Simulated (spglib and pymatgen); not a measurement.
```cif
data_O3SrZr
_chemical_formula_sum 'Sr1 Zr1 O3'
_space_group_name_H-M_alt 'Pm-3m'
_space_group_IT_number 221
_space_group_name_Hall '-P 4 2 3'
_cell_length_a 4.19759
_cell_length_b 4.19759
_cell_length_c 4.19759
_cell_angle_alpha 90.000
_cell_angle_beta 90.000
_cell_angle_gamma 90.000
loop_
_atom_site_label
_atom_site_type_symbol
_atom_site_symmetry_multiplicity
_atom_site_Wyckoff_symbol
_atom_site_fract_x
_atom_site_fract_y
_atom_site_fract_z
_atom_site_occupancy
Sr1 Sr 1 b 0.50000 0.50000 0.50000 1
Zr1 Zr 1 a 0.00000 0.00000 0.00000 1
O1 O 3 d 0.00000 0.00000 0.50000 1
```

List the strongest reflections for Ag Kα radiation (λ = 0.560885 Å).

Simulated powder pattern, Ag Kα, λ = 0.560885 Å (kinematic, ideal powder, no thermal factors, no anomalous dispersion; the 30 strongest lines at most, above 1 %, up to 2θ = 30°):

```csv
2θ (°),d (Å),I/Imax (%),hkl
7.66,4.198,2.3,(100)
10.84,2.968,100,(110)
13.29,2.423,3.0,(111)
15.36,2.099,39,(200)
18.84,1.714,47,(211)
21.79,1.484,27,(220)
24.39,1.327,22,(310)
26.76,1.212,9.0,(222)
28.95,1.122,26,(321)
```

Structure: Materials Project mp-3323, relaxed with DFT. (spglib and pymatgen; tolerance 0.01 Å.)
